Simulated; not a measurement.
**Sr: Ca on the Sr sites**

The calculation used an electronic-structure code, DFT PBEsol, scalar-relativistic, plane waves, PAW. Run with 420 eV cutoff, 8×8×8 k-mesh, Gaussian smearing of 0.10 eV, no spin polarisation.

Reference structure (relaxed):

```
Sr
1.0
     0.00000   -4.66990    4.66990
    -4.66990    0.00000    4.66990
    -4.66990   -4.66990    0.00000
Sr
4
Direct
  0.75000 0.75000 0.75000
  0.50000 0.50000 0.50000
  0.25000 0.25000 0.25000
  0.00000 0.00000 0.00000
```

Ca takes some of the 4 Sr sites (atoms counted from 1 in the order above); cell and atoms are relaxed within the symmetry of each ordered start. A cell counts as relaxed under 0.15 GPa, and some kept their start between the end members' lattices, so volumes are rough. In these cells symmetry holds every atom in place, which can leave the energies too high. The mixing energy is per mixed site over the two end members in this structure and cell, which needn't be the stable phases, so a gain doesn't show that the mixture is stable. These are small ordered cells, not random alloys.

Q: Give the relaxed cell with Ca on sites 2.

A:
```xyz
4
Lattice="0.0000 -4.5830 4.5830 -4.5830 0.0000 4.5830 -4.5830 -4.5830 0.0000" Properties=species:S:1:pos:R:3 pbc="T T T"
Sr   -6.8745   -6.8745    6.8745
Ca   -4.5830   -4.5830    4.5830
Sr   -2.2915   -2.2915    2.2915
Sr    0.0000    0.0000    0.0000
```
Mixing energy 12.0 meV/site, space group Fm-3m (225).

Cost: 6 runs of about 0.9 core-minutes in all, on Intel Xeon 6975P-C (Granite Rapids) (shared hosts).